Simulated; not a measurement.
Geometry optimisation: input, command and trajectory.

```yaml
crystal:
  lattice:
    - [-3.9690669404, -3.9690669404, 0.0]
    - [-3.9690669404, 3.9690669404, 0.0]
    - [1.9845334702, 1.9845334702, -5.2128632253]
  atoms:
    - { symbol: Ti, position: [0.5, 0.5, 0.0] }
    - { symbol: Hf, position: [1.0, 1.0, 0.0] }
    - { symbol: Hf, position: [0.0, 0.75, 0.5] }
    - { symbol: Hf, position: [0.5, 0.25, 0.5] }
    - { symbol: O, position: [0.7973830735, 0.75, 0.0947661471] }
    - { symbol: O, position: [0.2973830735, 0.25, 0.0947661471] }
    - { symbol: O, position: [0.2973830735, 0.5, 0.5947661471] }
    - { symbol: O, position: [0.7973830735, 0.0, 0.5947661471] }
    - { symbol: O, position: [0.2026169265, 0.75, 0.9052338529] }
    - { symbol: O, position: [0.7026169265, 0.25, 0.9052338529] }
    - { symbol: O, position: [0.7026169265, 0.5, 0.4052338529] }
    - { symbol: O, position: [0.2026169265, 0.0, 0.4052338529] }
basis:
  ecutwfc: 420
kpoints:
  mp_grid: { grid: [6, 4, 6] }
hamiltonian:
  xc: pbe
  hubbard: { sites: [{ species: Ti, l: d, u_eff: 4.0 }] }
scf:
  occupations: { method: gaussian, width: 0.02 }
output:
  forces: true
  stress: true
  eigenvalues: true
relax:
  adjacent_minimum: "off"
  f_tol: 0.015
  max_steps: 60
  cell: { stress_tol: 0.15 }
```

```bash
dft run input.yaml --threads 2 --pin off --max-ram 5120MiB --backend cpu --events-out ev --progress --plain --runs-dir out
```

These are results of DFT PBE+U, scalar-relativistic, plane waves, PAW, not measurements.

Of 7 frames 6 are shown, positions in Å and forces in eV/Å; the SCF threshold varies from step to step. Steps run on the plane waves of an earlier cell, with a Pulay correction in the pressure. The basis is chosen afresh for the last frame, the zero of the energies, and at times for earlier ones too; energy and pressure step there, also at an unchanged geometry.

```xyz
12
Lattice="-3.9691 -3.9691 0.0000 -3.9691 3.9691 0.0000 1.9845 1.9845 -5.2129" Properties=species:S:1:pos:R:3:forces:R:3 pbc="T T T" step=1 free_energy_over_end_meV_per_atom=26.95 pressure_GPa=1.71
Ti   -3.9691    0.0000    0.0000    0.0000    0.0000    0.0000
Hf   -7.9381    0.0000    0.0000    0.0000    0.0000    0.0000
Hf   -1.9845    3.9691   -2.6064    0.1076   -0.1076    0.0000
Hf   -1.9845    0.0000   -2.6064   -0.1076    0.1076    0.0000
O    -5.9536    0.0000   -0.4940    1.6427   -0.0090    0.6302
O    -1.9845    0.0000   -0.4940   -1.6427    0.0090    0.6302
O    -1.9845    1.9845   -3.1004    0.0000    0.0000   -1.1737
O    -1.9845   -1.9845   -3.1004    0.0000    0.0000    0.0492
O    -1.9845    3.9691   -4.7189    0.0090   -1.6427   -0.6302
O    -1.9845    0.0000   -4.7189   -0.0090    1.6427   -0.6302
O    -3.9691    0.0000   -2.1124    0.0000    0.0000    1.1737
O     0.0000    0.0000   -2.1124    0.0000    0.0000   -0.0492
12
Lattice="-3.9792 -3.9792 0.0000 -3.9795 3.9795 0.0000 1.9896 1.9896 -5.2352" Properties=species:S:1:pos:R:3:forces:R:3 pbc="T T T" step=2 free_energy_over_end_meV_per_atom=1.79 pressure_GPa=-1.43
Ti   -3.9794    0.0002    0.0000    0.0000    0.0000    0.0000
Hf   -7.9588    0.0003    0.0000    0.0000    0.0000    0.0000
Hf   -1.9784    3.9680   -2.6176    0.1283   -0.1283    0.0000
Hf   -2.0011    0.0115   -2.6176   -0.1283    0.1283    0.0000
O    -5.9220   -0.0052   -0.4663    0.1209   -0.0126    0.1313
O    -2.0368    0.0056   -0.4663   -0.1209    0.0126    0.1313
O    -1.9898    1.9898   -3.1829    0.0000    0.0000   -0.0968
O    -1.9896   -1.9896   -3.1123    0.0000    0.0000   -0.2126
O    -1.9844    3.9324   -4.7690    0.0126   -0.1209   -0.1313
O    -1.9952    0.0471   -4.7690   -0.0126    0.1209   -0.1313
O    -3.9794    0.0002   -2.0523    0.0000    0.0000    0.0968
O     0.0000    0.0000   -2.1229    0.0000    0.0000    0.2126
12
Lattice="-3.9669 -3.9669 0.0000 -3.9710 3.9710 0.0000 1.9834 1.9834 -5.2177" Properties=species:S:1:pos:R:3:forces:R:3 pbc="T T T" step=3 free_energy_over_end_meV_per_atom=0.15 pressure_GPa=0.10
Ti   -3.9689    0.0020    0.0000    0.0000    0.0000    0.0000
Hf   -7.9379    0.0041    0.0000    0.0000    0.0000    0.0000
Hf   -1.9713    3.9547   -2.6088    0.0564   -0.0564    0.0000
Hf   -1.9997    0.0162   -2.6088   -0.0564    0.0564    0.0000
O    -5.9006   -0.0062   -0.4531   -0.0150    0.0082    0.0139
O    -2.0373    0.0103   -0.4531    0.0150   -0.0082    0.0139
O    -1.9855    1.9855   -3.1801    0.0000    0.0000    0.0868
O    -1.9834   -1.9834   -3.1091    0.0000    0.0000   -0.0500
O    -1.9772    3.9171   -4.7645   -0.0082    0.0150   -0.0139
O    -1.9938    0.0538   -4.7645    0.0082   -0.0150   -0.0139
O    -3.9689    0.0020   -2.0376    0.0000    0.0000   -0.0868
O     0.0000    0.0000   -2.1085    0.0000    0.0000    0.0500
12
Lattice="-3.9675 -3.9675 0.0000 -3.9703 3.9703 0.0000 1.9837 1.9837 -5.2197" Properties=species:S:1:pos:R:3:forces:R:3 pbc="T T T" step=4 free_energy_over_end_meV_per_atom=0.10 pressure_GPa=0.03
Ti   -3.9689    0.0014    0.0000    0.0000    0.0000    0.0000
Hf   -7.9377    0.0028    0.0000    0.0000    0.0000    0.0000
Hf   -1.9698    3.9535   -2.6098    0.0178   -0.0178    0.0000
Hf   -2.0005    0.0168   -2.6098   -0.0178    0.0178    0.0000
O    -5.9006   -0.0057   -0.4528    0.0189   -0.0013    0.0000
O    -2.0372    0.0086   -0.4528   -0.0189    0.0013    0.0000
O    -1.9851    1.9851   -3.1777    0.0000    0.0000    0.0373
O    -1.9837   -1.9837   -3.1134    0.0000    0.0000   -0.0115
O    -1.9780    3.9169   -4.7669    0.0013   -0.0189    0.0000
O    -1.9923    0.0534   -4.7669   -0.0013    0.0189    0.0000
O    -3.9689    0.0014   -2.0419    0.0000    0.0000   -0.0373
O     0.0000    0.0000   -2.1063    0.0000    0.0000    0.0115
12
Lattice="-3.9673 -3.9673 0.0000 -3.9702 3.9702 0.0000 1.9836 1.9836 -5.2221" Properties=species:S:1:pos:R:3:forces:R:3 pbc="T T T" step=5 free_energy_over_end_meV_per_atom=0.12 pressure_GPa=-0.03
Ti   -3.9687    0.0015    0.0000    0.0000    0.0000    0.0000
Hf   -7.9375    0.0029    0.0000    0.0000    0.0000    0.0000
Hf   -1.9703    3.9539   -2.6110    0.0401   -0.0401    0.0000
Hf   -1.9999    0.0163   -2.6110   -0.0401    0.0401    0.0000
O    -5.8982   -0.0073   -0.4542   -0.0195    0.0152    0.0104
O    -2.0393    0.0102   -0.4542    0.0195   -0.0152    0.0104
O    -1.9851    1.9851   -3.1742    0.0000    0.0000   -0.0138
O    -1.9836   -1.9836   -3.1179    0.0000    0.0000    0.0049
O    -1.9763    3.9145   -4.7679   -0.0152    0.0195   -0.0104
O    -1.9939    0.0556   -4.7679    0.0152   -0.0195   -0.0104
O    -3.9687    0.0015   -2.0479    0.0000    0.0000    0.0138
O     0.0000    0.0000   -2.1042    0.0000    0.0000   -0.0049
12
Lattice="-3.9667 -3.9667 0.0000 -3.9698 3.9698 0.0000 1.9833 1.9833 -5.2225" Properties=species:S:1:pos:R:3:forces:R:3 pbc="T T T" step=7 free_energy_over_end_meV_per_atom=0.00 pressure_GPa=0.01
Ti   -3.9682    0.0016    0.0000    0.0000    0.0000    0.0000
Hf   -7.9365    0.0031    0.0000    0.0000    0.0000    0.0000
Hf   -1.9690    3.9523   -2.6112   -0.0015    0.0015    0.0000
Hf   -2.0008    0.0175   -2.6112    0.0015   -0.0015    0.0000
O    -5.8981   -0.0054   -0.4537   -0.0007   -0.0010    0.0009
O    -2.0384    0.0085   -0.4537    0.0007    0.0010    0.0009
O    -1.9849    1.9849   -3.1761    0.0000    0.0000   -0.0007
O    -1.9833   -1.9833   -3.1175    0.0000    0.0000    0.0007
O    -1.9779    3.9148   -4.7688    0.0010    0.0007   -0.0009
O    -1.9919    0.0550   -4.7688   -0.0010   -0.0007   -0.0009
O    -3.9682    0.0016   -2.0464    0.0000    0.0000    0.0007
O     0.0000    0.0000   -2.1050    0.0000    0.0000   -0.0007
```

The run took 4.4 min on 2 threads of Intel(R) Xeon(R) Platinum 8375C CPU @ 2.90GHz (Ice Lake) (shared host), peak memory 1 GiB.

Spin–orbit coupling is left out, which can shift energies with elements as heavy as these.